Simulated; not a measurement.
AlPd (CsCl type, Pm-3m) under volume change, plane-wave PAW PBEsol, scaled uniformly.

| V (Å³/atom) | E − E(relaxed) (meV/atom) | P (GPa) |
|---|---|---|
| 12.808 | 72.3 | 20.01 |
| 13.231 | 30.2 | 12.17 |
| 13.653 | (withheld) | (withheld) |
| 14.075 | 0.0 | 0.00 |
| 14.497 | 6.4 | -4.70 |
| 14.920 | 24.2 | -8.67 |
| 15.342 | (withheld) | (withheld) |

Task: Complete the blanks.

Result: 
- 13.653, E − E(relaxed) (meV/atom): 7.1
- 13.653, P (GPa): 5.57
- 15.342, E − E(relaxed) (meV/atom): 51.5
- 15.342, P (GPa): -12.01

Task: What does a third-order Birch–Murnaghan fit give for V₀, B₀ and B′?

Result: V₀ = 14.07 Å³/atom, B₀ = 170 GPa, B′ = 4.7.

The start of the workflow was typed in or built on a structure type; the Crystallography Open Database copy checked does not list it. Its standing as an ambient phase is unchecked. Symmetry was held in the PBEsol relaxation; whether a distortion lowers the energy is not shown. The run is not spin-polarised.

Potentials: the later of the program's two PAW sets.
